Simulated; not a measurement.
Input:

MgCoGe:
Space group P4/nmm, origin choice 1 (No. 129); a = 3.856 Å, b = 3.856 Å, c = 6.120 Å, α = 90.00°, β = 90.00°, γ = 90.00°

| atom | site | symmetry | x | y | z |
|---|---|---|---|---|---|
| Mg | 2c | 4mm | 0.0000 | 0.5000 | 0.3188 |
| Co | 2a | -4m2 | 0.0000 | 0.0000 | 0.0000 |
| Ge | 2c | 4mm | 0.5000 | 0.0000 | 0.2241 |

This is the r²SCAN-relaxed structure.

Question: All from r²SCAN (plane waves, PAW), unless another level is named. Give the electronic character.

Answer: metallic (no gap).

Question: And the density of states at the Fermi level?

Answer: 0.44 states/eV per atom (mean over ±0.08 eV).

Question: Next, the formation energy from the elements (no fitted shifts)?

Answer: -0.21 eV/atom.

The first step of the workflow began from a Materials Project structure, measured or hypothetical; the Crystallography Open Database copy checked does not list it. Its standing as an ambient phase is unchecked. The r²SCAN relaxation kept the symmetry of its start; whether a distortion lowers the energy is not shown. The run is not spin-polarised. The references are the lowest solids computed at this level, not always the standard phases. Spin–orbit coupling is left out wherever it is not named.

Potentials: the earlier of the program's two PAW sets.
